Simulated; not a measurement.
## Calculated with an electronic-structure code: MgF4, relaxation

The command:

```bash
dft run input.yaml --threads 2 --pin off --max-ram 4096MiB --backend cpu --events-out ev --progress --plain --runs-dir out
```

input.yaml:

```yaml
crystal:
  lattice:
    - [5.240794, -0.145928, -0.020673]
    - [-2.746775, 4.826901, 0.042426]
    - [0.062522, -3.130341, 5.601374]
  atoms:
    - { symbol: Mg, position: [0.159158, 0.33786, 0.500381] }
    - { symbol: Mg, position: [0.826862, 0.638515, 0.473893] }
    - { symbol: F, position: [0.424147, 0.137519, 0.237565] }
    - { symbol: F, position: [0.111706, 0.517178, 0.242524] }
    - { symbol: F, position: [0.788222, 0.838303, 0.250234] }
    - { symbol: F, position: [0.574879, 0.838975, 0.764356] }
    - { symbol: F, position: [0.925845, 0.50206, 0.761707] }
    - { symbol: F, position: [0.246289, 0.15627, 0.758874] }
    - { symbol: F, position: [0.421505, 0.892213, 0.346919] }
    - { symbol: F, position: [0.544387, 0.110262, 0.659252] }
kpoints:
  mp_grid: { grid: [4, 4, 3], shift: [0.0, 0.5, 0.5] }
magnetization:
  spin_polarized: false
scf:
  occupations: { method: fermi_dirac }
  lower_state_search: "off"
hamiltonian:
  pseudopotentials: { kind: paw }
  xc: r2scan
basis:
  ecutwfc: 500
  fft_grid_basis: typed
relax:
  max_steps: 40
  cell: { p_target: 0.0 }
output:
  forces: true
  stress: true
  eigenvalues: true
  populations: true
  elf: true
  write_potential: true
  volumetric_format: npy
  dos:
    e_range: [-12, 8]
    de: 0.05
    projected: { site_lists: { F: [F], Mg: [Mg] } }
  bader: false
checkpoint:
  read: saved_state
```

Origin of the cell: a cell with some sites substituted, so it need not be a known compound.

The smearing width isn't typed, so it takes its default of 0.1 eV.

The saved state is a converged single point of the same cell.

What it printed, in part:

```
Pseudopotentials: kind: paw
Pseudopotential: Mg, paw, valence charge 10, recommended cutoff 500 eV (meta_gga), Mg.paw
Pseudopotential: F, paw, valence charge 7, recommended cutoff 500 eV (meta_gga), F.paw
Functional definition: r2SCAN
  exchange = r2scan_x(k0 = k0, k1 = k1, a1 = a1)
  correlation = r2scan_c
Crystal: 10 atoms, lattice volume = 139.976 Å³
Basis set: ecut = 500 eV, 3565 PW (Γ), exchange–correlation on 160×180×192 points (64 copies of the dense FFT grid, shifted against one another)
Bands: 48, of which v1, the nominal top of the filled ones, is band 38 counted from 1 (37 counted from 0)
Symmetry: 1 space group operations
Space group: P1 (ITA 1), of the structure as read, at distance tolerance 5.2e-5 Å
[… 8 lines left out …]
Initial density: read from a saved state, or passed on in memory by an earlier SCF of this step, an earlier step, the calling program or the single point that the run made first
Functional: x = r2scan, c = r2scan; τ floored in thin density (d = 2e-4 eV/Å³)
SCF iter   1: F=-10319.388697 eV  HF=-10319.278031 eV  Δρ=4.92e-3  dr2=3.11e-3  dr2_τ=4.03e-3
SCF iter   2: F=-10319.391376 eV  HF=-10319.392792 eV  Δρ=1.67e-3  dr2=1.96e-3  dr2_τ=1.55e-4
SCF iter   3: F=-10319.392625 eV  HF=-10319.392712 eV  Δρ=4.36e-4  dr2=1.68e-4  dr2_τ=2.74e-5
SCF iter   4: F=-10319.392682 eV  HF=-10319.392751 eV  Δρ=2.68e-4  dr2=8.42e-5  dr2_τ=4.99e-6
[… 3 lines left out …]
SCF iter   8: F=-10319.392790 eV  HF=-10319.392792 eV  Δρ=4.60e-5  dr2=2.62e-6  dr2_τ=1.10e-7
SCF iter   9: F=-10319.392792 eV  HF=-10319.392792 eV  Δρ=2.77e-5  dr2=8.52e-7  dr2_τ=3.98e-8
SCF iter  10: F=-10319.392792 eV  HF=-10319.392792 eV  Δρ=1.47e-5  dr2=2.14e-7  dr2_τ=1.61e-8
SCF iter  11: F=-10319.392792 eV  HF=-10319.392792 eV  Δρ=7.12e-6  dr2=5.34e-8  dr2_τ=3.27e-9
relax step   1: F+E_penalty+E_count = -10319.392792 eV  Δ(F+E_penalty+E_count) = +0.000e0 eV  max|allowed force component| = 3.955e0 eV/Å  Δτ_max = 0.0000 Å  P = -0.107 GPa  Ω = 139.976 Å³  ( […]
relax step   2: F+E_penalty+E_count = -10322.849966 eV  Δ(F+E_penalty+E_count) = -3.457e0 eV  max|allowed force component| = 2.531e0 eV/Å  Δτ_max = 0.1948 Å  P = -3.889 GPa  Ω = 139.582 Å³  e […]
relax step   3: F+E_penalty+E_count = -10325.383675 eV  Δ(F+E_penalty+E_count) = -2.534e0 eV  max|allowed force component| = 2.806e0 eV/Å  Δτ_max = 0.1981 Å  P = -3.155 GPa  Ω = 134.877 Å³  e […]
relax step   4: F+E_penalty+E_count = -10326.768667 eV  Δ(F+E_penalty+E_count) = -1.385e0 eV  max|allowed force component| = 1.492e0 eV/Å  Δτ_max = 0.1949 Å  P = -0.972 GPa  Ω = 131.689 Å³  e […]
relax step   5: F+E_penalty+E_count = -10327.412162 eV  Δ(F+E_penalty+E_count) = -6.435e-1 eV  max|allowed force component| = 1.396e0 eV/Å  Δτ_max = 0.1949 Å  P = -1.004 GPa  Ω = 131.977 Å³ […]
relax step   6: F+E_penalty+E_count = -10327.886217 eV  Δ(F+E_penalty+E_count) = -4.741e-1 eV  max|allowed force component| = 6.350e-1 eV/Å  Δτ_max = 0.2000 Å  P = +1.901 GPa  Ω = 128.224 Å³ […]
relax step   7: F+E_penalty+E_count = -10327.967174 eV  Δ(F+E_penalty+E_count) = -8.096e-2 eV  max|allowed force component| = 5.766e-1 eV/Å  Δτ_max = 0.2000 Å  P = +0.123 GPa  Ω = 129.487 Å³ […]
[… 27 lines left out …]
relax step  35: F+E_penalty+E_count = -10329.074666 eV  Δ(F+E_penalty+E_count) = -2.880e-2 eV  max|allowed force component| = 1.073e-1 eV/Å  Δτ_max = 0.0543 Å  P = -0.139 GPa  Ω = 126.843 Å³ […]
relax step  36: F+E_penalty+E_count = -10329.105082 eV  Δ(F+E_penalty+E_count) = -3.042e-2 eV  max|allowed force component| = 2.383e-1 eV/Å  Δτ_max = 0.0540 Å  P = -0.235 GPa  Ω = 124.518 Å³ […]
relax step  37: F+E_penalty+E_count = -10329.159969 eV  Δ(F+E_penalty+E_count) = -5.489e-2 eV  max|allowed force component| = 4.787e-1 eV/Å  Δτ_max = 0.0829 Å  P = -0.320 GPa  Ω = 120.969 Å³ […]
relax step  38: F+E_penalty+E_count = -10329.229670 eV  Δ(F+E_penalty+E_count) = -6.970e-2 eV  max|allowed force component| = 7.690e-1 eV/Å  Δτ_max = 0.1296 Å  P = +0.129 GPa  Ω = 115.366 Å³ […]
relax step  39: F+E_penalty+E_count = -10329.229522 eV  Δ(F+E_penalty+E_count) = +1.482e-4 eV  max|allowed force component| = 1.486e0 eV/Å  Δτ_max = 0.1962 Å  P = +2.700 GPa  Ω = 112.013 Å³ […]
relax step  40: F+E_penalty+E_count = -10329.312764 eV  Δ(F+E_penalty+E_count) = -8.309e-2 eV  max|allowed force component| = 3.057e-1 eV/Å  Δτ_max = 0.0942 Å  P = +0.026 GPa  Ω = 116.649 Å³ […]
Error: variable-cell relaxation did not converge after 40 steps: max|allowed force component| = 3.06e-1 eV/Å (threshold 1.0e-2), largest principal stress residual = 6.10e-1 GPa on the free part of the cell (threshold 5.0e-2). […]
SCF 40 converged in 13 iterations: F = -10329.312764 eV  dr2 = 3.14e-11
Step failed. What follows is not a result of the run: it is the report of the last solve that finished, which converged after 13 SCF iterations.
Free energy (F): -10329.312764 eV
Harris-Foulkes:  -10329.312764 eV  (|F-HF|=1.27e-11)
Internal energy: -10329.312764 eV  (E = F + TS)
E sigma→0 (E₀):  -10329.312764 eV
Entropy (-TS):   -0.000000 eV (-0.000 meV/atom)
Fermi energy:    1.928766 eV
[… 24 lines left out …]
  atom   7  F     -0.027814     0.025994     0.046091
  atom   8  F     -0.118135    -0.129757     0.057143
  atom   9  F     -0.016405    -0.005795    -0.025601
  atom  10  F      0.121596     0.084830    -0.020926
  max |Σ_I F_I| component: 2.60e-5 eV/Å
--- Stress (GPa, compression-positive) ---
        0.043398       0.156468       0.377261
        0.156432       0.166589       0.124417
        0.377282       0.124421      -0.578630
  P = ⅓ Tr σ = -0.1229 GPa (-1.229 kbar)
End of that report.
```

No converged result was reached.

Caveats: the k mesh is coarse if the cell is a metal.

It ran for 36 min on 2 threads of Arm Neoverse N1 (shared host), peak memory 0.91 GiB, from a saved density.
